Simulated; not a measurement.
Data:

BaTiO3:
```xyz
5
Lattice="3.9553 0.0000 0.0000 0.0000 3.9553 0.0000 0.0000 0.0000 4.0445" Properties=species:S:1:pos:R:3 pbc="T T T"
Ti     1.9777     1.9777     1.8079
Ba     0.0000     0.0000     3.7685
O      1.9777     1.9777     3.6479
O      1.9777     0.0000     1.6690
O      0.0000     1.9777     1.6690
```

This is the PBEsol-relaxed structure.

**Question.** All from the unnamed program at the PBEsol level (PAW), unless another level is named. Give the largest static χ(2) component.

**Answer.** 30 pm/V in magnitude (zzz).

**Question.** Give the Born charges (a third of the trace).

**Answer.** Ti +6.60, Ba +2.79, O -3.24 to -2.91 e.

**Question.** Give the electronic dielectric constant ε∞ (DFPT).

**Answer.** 6.44 (xx = yy), 5.73 (zz).

Space group P4mm. The PBEsol relaxation kept the symmetry of its start. The run is not spin-polarised. Spin–orbit coupling is left out wherever it is not named.

Potentials: the later of the program's two PAW sets.
